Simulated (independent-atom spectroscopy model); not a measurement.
## HfP₂O₇: ion backscattering

Material: HfP₂O₇, density 4.068 g/cm³ (from a DFT-relaxed cell). Calculated for a thin film: kinematic factor at the mean atomic weight, Rutherford cross section in the laboratory frame with L'Ecuyer screening, area = atoms × cross section. Energy loss, isotope splitting and nuclear resonances are left out, resolution is ideal, and atoms about as light as the ion give no peak.

Conditions: 1.5 MeV ⁴He ions, scattering angle 120°.

```
energy (keV)  assignment  relative intensity  kinematic factor  cross section (b/sr)
         695           O                 8.2            0.4635                 0.243
        1015           P                 8.7            0.6770                 0.902
        1402          Hf               100.0            0.9349                  20.8
```
